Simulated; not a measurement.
Data:

TiSi2:
```cif
data_Si4Ti2
_chemical_formula_sum 'Ti2 Si4'
_space_group_name_H-M_alt 'P 1'
_space_group_IT_number 1
_cell_length_a 5.95337
_cell_length_b 4.91250
_cell_length_c 4.77900
_cell_angle_alpha 75.786
_cell_angle_beta 53.121
_cell_angle_gamma 51.093
loop_
_space_group_symop_operation_xyz
  'x, y, z'
loop_
_atom_site_label
_atom_site_type_symbol
_atom_site_fract_x
_atom_site_fract_y
_atom_site_fract_z
_atom_site_occupancy
Ti1 Ti 0.75000 0.75000 0.75000 1
Ti2 Ti 0.50000 0.50000 0.50000 1
Si1 Si 0.08734 0.41266 0.08734 1
Si2 Si 0.41266 0.08734 0.41266 1
Si3 Si 0.16266 0.83734 0.16266 1
Si4 Si 0.83734 0.16266 0.83734 1
```

This is the PBE-relaxed structure.

Question: All from plane-wave PAW PBE, unless another level is named. Give the electronic character.

Answer: metallic (no gap).

Question: Predict the density of states at the Fermi level.

Answer: 0.39 states/eV per atom (mean over ±0.08 eV).

Question: Next, the formation energy from the elements (no fitted shifts)?

Answer: -0.56 eV/atom.

Space group Fddd. Symmetry was held in the PBE relaxation; of distortions, only those at the zone centre were tested. No spin polarisation was allowed. The references are the lowest solids computed at this level, not always the standard phases.

Potentials: the later of the program's two PAW sets.
